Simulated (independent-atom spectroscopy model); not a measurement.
**Electron backscattering and penetration of Li₂MnSiO₄**

Material: Li₂MnSiO₄, density 3.174 g/cm³ (from a cell in the Crystallography Open Database). Monte Carlo simulation with 6000 electron tracks, free-atom Dirac elastic cross sections and the Joy-Luo stopping power; no straggling, secondaries or channelling.

Beam tilt 70° from the normal.

| beam (keV) | backscatter coefficient | mean exit energy / beam energy | depth holding 99 % of tracks (nm) | median deposition depth (nm) | radius holding 90 % of exits (nm) |
| --- | --- | --- | --- | --- | --- |
| 10 | 0.47 | 0.75 | 710 | 170 | 540 |
| 20 | 0.46 | 0.77 | 2400 | 600 | 1800 |
| 50 | 0.48 | 0.77 | 11000 | 3000 | 8400 |

Run: 1.2 s of CPU time on 1 thread of Intel(R) Xeon(R) Processor @ 2.60GHz (shared host), peak memory 0.87 GiB.
